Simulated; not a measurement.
Values for one crystal, relaxed and computed with r²SCAN (plane waves, PAW); other levels are named.

- Volume per atom = 24.64 Å³
- Electronic character = metallic (no gap)
- Elastic constants (relaxed ions, GPa) = C11 = 91.8, C12 = 10.1, C44 = -37.6
- Gap with spin–orbit coupling = none (metallic)
- Bulk modulus (Birch–Murnaghan fit) = 37.4 GPa
- Density of states at the Fermi level = 0.14 states/eV per atom (mean over ±0.08 eV)
- Pressure derivative B′ = 3.9

Question: Which of these materials gives this?
A. CuSe, Cmcm (Cu on 8f, Cu on 4c, Se on 4c, Se on 8f)
B. NbP, CsCl type
C. CuI, CsCl type
D. LaCu2Ge2, I4/mmm (La on 2a, Cu on 4d, Ge on 4e)

Answer: C, CuI, CsCl type

Space group Pm-3m (CsCl type). The start of the workflow was typed in or built on a structure type; neither database checked (COD, Materials Project) lists it. It is not the phase usual at ambient conditions (space group No. 216). The cell was relaxed with r²SCAN under the symmetry of its start. At this level the phase is mechanically unstable. The workflow began spin-polarised and lost its moments. Its formation energy is positive at this level. With C44 below zero, the cell isn't even metastable: a shear lowers its energy. As this level gives no gap, shear constants depend on the k-mesh and smearing (Fermi–Dirac, 0.1 eV here). Spin–orbit coupling is left out wherever it is not named.

Potentials: the earlier of the program's two PAW sets. The files were generated under PBE; for other functionals the program regenerates the frozen cores, and for LDA and PBEsol the local potential too.
